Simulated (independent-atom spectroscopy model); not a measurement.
X-ray reflectivity of Ti / Si

Simulated: specular X-ray reflectivity by Parratt recursion with Névot-Croce roughness and Henke factors; no beam divergence or background; θ is the grazing angle of incidence, not 2θ. Photon energy 17479.3 eV; layers from the top.

```csv
layer,density (g/cm³),thickness (nm),roughness of its top (nm)
Ti,4.01,6.5,0.77
Si,2.33,substrate,0.46
```

(θ (°), log₁₀ R): (0.100, -0.03), (0.150, -0.91), (0.200, -1.50), (0.250, -2.16), (0.300, -2.99), (0.350, -3.68), (0.400, -3.50), (0.450, -3.50), (0.500, -3.72), (0.550, -4.17), (0.600, -4.99), (0.650, -6.15), (0.700, -5.22), (0.750, -5.08), (0.800, -5.24), (0.850, -5.62), (0.900, -6.28), (0.950, -6.93), (1.000, -6.59), (1.050, -6.48), (1.100, -6.60), (1.150, -6.87), (1.200, -7.23), (1.250, -7.50), (1.300, -7.61), (1.350, -7.69), (1.400, -7.84), (1.450, -8.05), (1.500, -8.29), (1.550, -8.50), (1.600, -8.68), (1.650, -8.86)

The reflectivity stays below one half from 0.15° on. Away from its ends the grid shows 3 minima deeper than 0.02 in log₁₀ R, and log₁₀ R is -8.9 at 1.65°.
